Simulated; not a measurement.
RbF (rock salt, Fm-3m), plane-wave PAW PBE: ε∞ = 2.06, cell volume 47.36 Å³. Infrared-active transverse modes:

```json
[
 {"ω_TO (cm⁻¹)": "132.0", "oscillator strength S_xx (e²/amu)": "0.09139"}
]
```

Compute the static dielectric constant.

Each mode adds (4.921e7/V) S/ω²: 5.45. So ε0 = 7.51.

What LO frequency does the Lyddane–Sachs–Teller relation give?

ω_LO = ω_TO √(ε0/ε∞) = 252 cm⁻¹.

Symmetry was held in the PBE relaxation; phonons on a q-mesh show no instability. Spin–orbit coupling is left out wherever it is not named.

Potentials: the later of the program's two PAW sets.
